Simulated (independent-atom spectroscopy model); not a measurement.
X-ray reflectivity of SiC / Bi₂Se₃ / Si

Model calculation of the specular X-ray reflectivity by Parratt recursion with Névot-Croce roughness and Henke factors; no beam divergence or background; θ is the grazing angle of incidence, not 2θ. Photon energy 8047.8 eV; layers from the top.

| layer | density (g/cm³) | thickness (nm) | roughness of its top (nm) |
| --- | --- | --- | --- |
| SiC | 2.95 | 21.3 | 0.29 |
| Bi₂Se₃ | 6.69 | 2.09 | 0.55 |
| Si | 2.33 | substrate | 0.68 |

| θ (°) | log₁₀ R |
| --- | --- |
| 0.09 | -0.01 |
| 0.13 | -0.01 |
| 0.17 | -0.01 |
| 0.21 | -0.02 |
| 0.25 | -0.13 |
| 0.29 | -1.18 |
| 0.33 | -1.15 |
| 0.37 | -1.11 |
| 0.41 | -1.83 |
| 0.45 | -2.66 |
| 0.49 | -1.74 |
| 0.53 | -1.76 |
| 0.57 | -2.28 |
| 0.61 | -3.68 |
| 0.65 | -2.40 |
| 0.69 | -2.20 |
| 0.73 | -2.44 |
| 0.77 | -3.30 |
| 0.81 | -3.31 |
| 0.85 | -2.70 |
| 0.89 | -2.67 |
| 0.93 | -3.05 |
| 0.97 | -4.26 |
| 1.01 | -3.47 |
| 1.05 | -3.07 |
| 1.09 | -3.14 |
| 1.13 | -3.64 |
| 1.17 | -5.29 |
| 1.21 | -3.76 |
| 1.25 | -3.47 |
| 1.29 | -3.60 |
| 1.33 | -4.22 |
| 1.37 | -5.51 |
| 1.41 | -4.10 |
| 1.45 | -3.88 |
| 1.49 | -4.06 |
| 1.53 | -4.70 |
| 1.57 | -5.24 |
| 1.61 | -4.46 |
| 1.65 | -4.30 |
| 1.69 | -4.48 |
| 1.73 | -4.97 |
| 1.77 | -5.17 |
| 1.81 | -4.82 |
| 1.85 | -4.71 |
| 1.89 | -4.83 |
| 1.93 | -5.08 |
| 1.97 | -5.23 |
| 2.01 | -5.16 |
| 2.05 | -5.09 |

The reflectivity stays below one half from 0.29° on. Away from its ends the grid shows 10 minima deeper than 0.02 in log₁₀ R, and log₁₀ R is -5.1 at 2.05°.
